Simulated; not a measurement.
GaInMgO4:
```xyz
7
Lattice="3.2738 0.0000 0.0000 -1.6369 2.8352 0.0000 0.0000 0.0000 40.0000" Properties=species:S:1:pos:R:3 pbc="T T F"
O      0.0000     0.0000    23.3730
Ga     0.0000     1.8901    17.1400
O      0.0000     1.8901    18.9463
Mg     1.6369     0.9451    23.2433
O      1.6369     0.9451    21.1016
In     0.0000     0.0000    20.2567
O      0.0000     0.0000    16.6270
```
The layer is periodic in x and y and isolated along z.

Relaxed with r²SCAN+D4.

### Question
All from r²SCAN+D4 (plane waves, PAW), unless another level is named. Give the electronic character.

### Answer
metallic.

### Question
Next, the work function?

### Answer
6.51 from the upper, 4.01 eV from the lower vacuum level.

Space group P3m1 (InGaZnO4 single slab-type). The layer was typed in or built on a layer type; whether it exists free-standing was not checked. Symmetry was held in the r²SCAN+D4 relaxation; its stability against distortions is not shown here.

Potentials: the later of the program's two PAW sets.
